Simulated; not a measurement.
HgSe (zinc blende)

```
HgSe
1.0
    0.00000     3.09174     3.09174
    3.09174     0.00000     3.09174
    3.09174     3.09174     0.00000
Se Hg
1 1
Cartesian
  1.54587   1.54587   1.54587
  0.00000   0.00000   0.00000
```

In this cell atom 2 (Hg, nearest neighbour Se at 2.678 Å; its periodic images, 4.4 Å or more away, move with it) is moved by s along Cartesian x, unit vector (1.000, 0.000, 0.000); all other atoms and the cell stay fixed.

These are r2SCAN (plane waves to 500 eV, PAW, scalar-relativistic) values and carry that method's errors. k mesh 8×8×8 (Γ-centred), Fermi-Dirac smearing 0.05 eV. E stands for the smeared free energy. With partly filled bands, energies and forces of such displacements shift with the k mesh and the smearing. At this level the bands of HgSe touch or barely overlap. HgSe was relaxed with its symmetry unable to fall. Spin-orbit coupling is left out, though Hg is heavy. The zero of ΔE is the undisplaced structure. The last digit holds for this mesh only.

```csv
s (Å),ΔE (meV/cell)
-0.270,97.9
-0.216,63.4
-0.162,36.0
-0.108,withheld
-0.054,4.1
0.000,0.0
0.054,4.1
0.108,withheld
0.162,36.0
0.216,63.4
0.270,97.9
```

### Question
Fit an even polynomial form (powers 2, 4) to the given rows and predict ΔE at s = -0.108.

### Answer
Least squares on the 9 given rows: ΔE = (1388)·s² + (-618.1)·s⁴, in meV/cell with s in Å; root-mean-square residual 0.03 meV/cell. At -0.108 the fit gives 16.1 meV/cell; the calculation gives 16.1 meV/cell, the same to the digits shown. The quadratic term alone would give 16.2 meV/cell.

(For displaced atoms, the force is minus the slope of the energy, and its curvature is a force constant, which sets phonon frequencies.)
